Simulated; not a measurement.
KNbO₃:
Space group Pm-3m (No. 221); a = 4.026 Å, b = 4.026 Å, c = 4.026 Å, α = 90.00°, β = 90.00°, γ = 90.00°

```json
[
 {"atom": "K", "site": "1b", "symmetry": "m-3m", "x": "0.5000", "y": "0.5000", "z": "0.5000"},
 {"atom": "Nb", "site": "1a", "symmetry": "m-3m", "x": "0.0000", "y": "0.0000", "z": "0.0000"},
 {"atom": "O", "site": "3d", "symmetry": "4/mm.m", "x": "0.0000", "y": "0.0000", "z": "0.5000"}
]
```

This is the PBE-relaxed structure.

### Question
All from DFT-PBE with PAW potentials, unless another level is named. Predict the highest zone-centre frequency (without LO–TO term).

### Answer
465 cm⁻¹.

### Question
Predict the Poisson's ratio.

### Answer
0.23.

### Question
Predict the elastic constants (relaxed ions, GPa).

### Answer
C11 = 380, C12 = 73.6, C44 = 93.0.

This is a known high-temperature phase of the composition, computed here at zero pressure and temperature. The PBE relaxation kept the symmetry of its start. At this level the phase is dynamically unstable (imaginary phonons). The run is not spin-polarised.

Potentials: the later of the program's two PAW sets.
